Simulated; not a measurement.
hypothetical PtSe2 (2H-MoS2 type, space group P6_3/mmc)

```
PtSe2
1.0
    3.59114     0.00000     0.00000
   -1.79557     3.11002     0.00000
    0.00000     0.00000    11.25123
Pt Se
2 4
Direct
  0.33333   0.66667   0.25000
  0.66667   0.33333   0.75000
  0.33333   0.66667   0.61744
  0.66667   0.33333   0.11744
  0.66667   0.33333   0.38256
  0.33333   0.66667   0.88256
```

The volume is varied about the relaxed value V₀ at fixed cell shape. The atoms relax within the cell's symmetry.

All values below come from r2SCAN+rVV10 (plane waves to 500 eV, PAW, scalar-relativistic). k mesh 15×15×4 (Γ-centred), Fermi-Dirac smearing 0.05 eV. Energies are smeared free energies. Stress and pressure are positive under compression. With the shape held, the modulus is that of even scaling; a crystal free to change shape is softer. PtSe2 is run without spin polarisation. PtSe2 was placed on the 2H-MoS2 prototype; in this space group it isn't among the measured cells at hand, so it is a hypothetical phase, unless it forms under other conditions; the measured ambient cells at hand have space group No. 164. PtSe2 was relaxed with its symmetry unable to fall. Spin-orbit coupling is left out, though Pt is heavy. The zero of ΔE is the relaxed starting cell. The last digit holds for this mesh only.

```csv
V (Å³/atom),ΔE (meV/atom)
18.849,withheld
19.198,28.3
19.547,17.3
19.896,9.2
20.245,3.9
20.594,0.9
20.943,0.0
21.292,0.9
21.641,3.2
21.990,6.9
22.340,11.6
22.688,17.3
23.038,23.9
```

Fit a third-order Birch-Murnaghan form (E₀, V₀, B₀, B₀′ free) to the given rows and predict ΔE at V = 18.849.

Least squares on the 12 given rows: ΔE = E₀ + (9V₀B₀/16)·y²·[2 + (B₀′ − 4)y], y = (V₀/V)^(2/3) − 1, with V₀ = 20.944 Å³/atom, B₀ = 48.46 GPa (160.2 GPa = 1 eV/Å³; the term in eV is multiplied by 1000), B₀′ = 7.78, E₀ = 0.01 meV/atom; root-mean-square residual 0.04 meV/atom. At 18.849 the fit gives 43.0 meV/atom; the calculation gives 42.8 meV/atom, so the extrapolation is off by 0.2 (+0.5 %). For the pressure the fit gives 7.6 GPa against the computed 7.5 GPa.

(Under strain, the slope of the energy per volume gives the stress and its curvature an elastic modulus.)
